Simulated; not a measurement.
ThB (CrB-type structure)

The computed numbers are results of PBE, scalar-relativistic (no spin polarisation) in a plane-wave PAW code at 420 eV, 10×10×10 k-mesh, Gaussian smearing of 0.05 eV. The datasets are the program's generated set soft_2.

```yaml
crystal:
  lattice:
    - [1.84708, -6.75791, 0.00000]
    - [1.84708, 6.75791, 0.00000]
    - [0.00000, 0.00000, 3.26073]
  atoms:
    - { symbol: Th, position: [0.87747, 0.12253, 0.25000] }
    - { symbol: Th, position: [0.12253, 0.87747, 0.75000] }
    - { symbol: B, position: [0.52570, 0.47430, 0.25000] }
    - { symbol: B, position: [0.47430, 0.52570, 0.75000] }
```

This is a trial structure made by placing the elements on a prototype's sites, so it needn't be the stable form.

The cell is relaxed to zero pressure at this level.

The cell has space group Cmcm (read at 0.01 Å). In it the stress is 0.10, 0.07, 0.12, 0.00, 0.00, 0.00 GPa and the largest force component 0.009 eV/Å. Each change below starts from this cell, without further relaxation. Stress is in GPa, positive in compression, in the order xx, yy, zz, yz, xz, xy; energies are counted from the cell above and are free energies with the smearing's entropy, which match forces and stress in a metal.

Q: One atom was moved along a Cartesian axis, and these forces appeared. Which atom, and about how far?
```tsv
atom	Fx (eV/Å)	Fy	Fz
Th1	0.000	0.577	0.000
Th2	0.000	0.155	0.000
B3	0.000	-1.016	0.000
B4	0.000	0.285	0.000
```

A: Atom 3 (B) is moved by 0.12 Å along y; the energy changes by 61.9 meV per cell.

Q: One atom was moved along a Cartesian axis, and these forces appeared. Which atom, and about how far?
```tsv
atom	Fx (eV/Å)	Fy	Fz
Th1	0.238	0.037	0.000
Th2	0.395	-0.064	0.000
B3	-0.019	0.015	0.000
B4	-0.613	0.012	0.000
```

A: Atom 4 (B) is moved by 0.12 Å along x; the energy changes by 36.5 meV per cell.

Q: What stress follows from an engineering strain of 3 % in xz, atoms carried along?

A: 0.20, 0.16, 0.13, 0.00, -2.46, 0.00 GPa; the energy changes by 18.7 meV per cell.
```tsv
atom	Fx (eV/Å)	Fy	Fz
Th1	0.000	0.016	0.000
Th2	0.000	-0.016	0.000
B3	0.000	0.002	0.000
B4	0.000	-0.002	0.000
```
The change of the stress over the strain gives a clamped-atom stiffness of about 82 GPa for this component.
In a harmonic crystal the energy would rise by V(½Cε² − σ₀ε), with σ₀ the stress of the unstrained cell, = 18.7 meV, which matches.

Q: What stress follows from an engineering strain of -2 % in xx, atoms carried along?

A: 2.99, 2.07, 1.74, 0.00, 0.00, 0.00 GPa; the energy changes by 15.9 meV per cell.
```tsv
atom	Fx (eV/Å)	Fy	Fz
Th1	0.000	0.152	0.000
Th2	0.000	-0.152	0.000
B3	0.000	-0.044	0.000
B4	0.000	0.044	0.000
```
The change of the stress over the strain gives a clamped-atom stiffness of about 144 GPa for this component, a secant value that lies under the elastic constant in tension and over it in compression, by several per cent for each per cent of strain.
In a harmonic crystal the energy would rise by V(½Cε² − σ₀ε), with σ₀ the stress of the unstrained cell, = 15.7 meV, which matches.

Q: All atoms and the cell are disturbed at random:
```xyz
4
Lattice="1.8670 -6.7633 -0.0517 1.7888 6.7420 0.0282 -0.0207 0.0193 3.2458" Properties=species:S:1:pos:R:3 pbc="T T T"
Th    1.8292   -5.1408    0.7849
Th    1.7557    5.1339    2.6017
B     1.8677   -0.4175    0.5993
B     1.8177    0.4203    2.4587
```
Give the energy change, the stress and the forces.

A: 574.3 meV per cell; stress 3.52, 3.49, 8.32, 0.03, 0.54, 0.90 GPa.
| atom | Fx (eV/Å) | Fy | Fz |
| --- | --- | --- | --- |
| Th1 | 0.392 | 0.309 | -0.022 |
| Th2 | 0.150 | -0.648 | -1.618 |
| B3 | -0.354 | 0.239 | 3.574 |
| B4 | -0.187 | 0.101 | -1.934 |

Q: All atoms and the cell are disturbed at random:
```xyz
4
Lattice="1.7954 -6.7098 -0.0317 1.8926 6.7364 0.0513 0.0172 0.0200 3.2675" Properties=species:S:1:pos:R:3 pbc="T T T"
Th    2.0006   -5.1367    0.6872
Th    1.9358    5.3146    2.6925
B     1.7827   -0.5360    0.7807
B     1.6915    0.4512    2.4136
```
Give the energy change, the stress and the forces.

A: 1240.0 meV per cell; stress 10.03, 9.74, 8.02, 5.47, -0.87, -1.94 GPa.
| atom | Fx (eV/Å) | Fy | Fz |
| --- | --- | --- | --- |
| Th1 | -1.957 | 1.702 | 0.838 |
| Th2 | -1.093 | -3.186 | -2.041 |
| B3 | 0.792 | 2.307 | 1.410 |
| B4 | 2.257 | -0.823 | -0.208 |

Scalar-relativistic only: spin–orbit splittings of the heavy atoms' levels are missing.

Time and hardware: 7 timed runs behind this (PBE single point; inputs of 4 atoms) needed 7.8 to 84 s of wall time each (median 24 s), on 2 threads (processor not recorded). The program was a development build.
